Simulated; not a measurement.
# Sr2CuO3

Computed with an electronic-structure code (plane waves, PAW, 420 eV cutoff): PBE, scalar-relativistic, collinear spin, 12×12×12 k-mesh, Gaussian smearing of 0.05 eV; PAW files: the program's generated set soft_2.

```
CELL_PARAMETERS angstrom
-1.77254 1.98611 6.33534
1.77254 -1.98611 6.33534
1.77254 1.98611 -6.33534
ATOMIC_POSITIONS crystal
Sr 0.14674 0.64674 0.50000
Sr 0.85326 0.35326 0.50000
Cu 0.50000 0.00000 0.50000
O 0.34525 0.84525 0.50000
O 0.65475 0.15475 0.50000
O 0.00000 0.00000 0.00000
```

The chain of runs began from a cell as deposited in COD, expanded in volume.

Magnetic state: weakly polarised, site spin moments Cu 0.08 μB.

The run above is the reference. The same cell was run again with other input settings; several of them aren't fit for production, so the rows show the settings' effect and aren't properties of the material.

| keys changed | outcome | ΔE (meV/atom) | P (GPa) | gap on the mesh (eV) | cell moment (μB) | largest force component (eV/Å) | SCF iterations | rough core-seconds | new warnings |
| --- | --- | --- | --- | --- | --- | --- | --- | --- | --- |
| none (reference) | converged | 0.0 | 0.0 | metal | 0.14 | 0.000 | – | – | – |
| basis.xc_grid: 1; kpoints.mp_grid.grid: [12, 12, 12] → [15, 15, 15] | converged | -0.8 | 0.0 | metal | 0.00 | 0.004 | 22 | 400 | seeded moment not kept |
| kpoints.mp_grid.grid: [12, 12, 12] → [8, 8, 8]; basis.ecutwfc: 420 → "25.7 Ry" | converged | 49.0 | 0.0 | metal | 0.25 | 0.009 | 17 | 40 | cutoff below recommended |
| scf.lower_state_search: "standard" | converged | 0.0 | 0.0 | metal | 0.14 | 0.000 | 19 | 210 | – |
| accuracy: "medium" | converged | 0.0 | 0.0 | metal | 0.14 | 0.000 | 19 | 210 | – |

These changes also left energy (to 0.1 meV/atom), pressure, gap, moment and forces as in the reference: scf.mixing.algorithm: "broyden"; scf.mixing.beta: 0.5; scf.mixing.ndim: 16.

ΔE is the energy with the smearing extrapolated to zero. It is left out where the change alters the Hamiltonian or the spin treatment. The varied runs start from atomic densities (corrected by the program's trained start where that serves), with the default search for lower states unless a row changes it.

(1) What happens with these changes: scf.occupations.method: "gaussian" → "methfessel_paxton"?

Answer:

(1) outcome converged, ΔE (meV/atom) 0.0, P (GPa) 0.0, gap on the mesh (eV) metal, cell moment (μB) 0.16, largest force component (eV/Å) 0.001, SCF iterations 18, rough core-seconds 200.

1 further run (cut off, refused for memory, with changed atoms or starts, or in doubt) is left out.

Of the reference: The run wasn't fully tested for a lower electronic state. Site moments are of spin, integrated over atomic spheres. No antiparallel order was tried, and in such compounds it can hold moments and open a gap where a parallel start collapses.

Hardware for the timed runs behind this: 4 threads of Arm Neoverse V1. The hosts were shared, and the program was a development build.
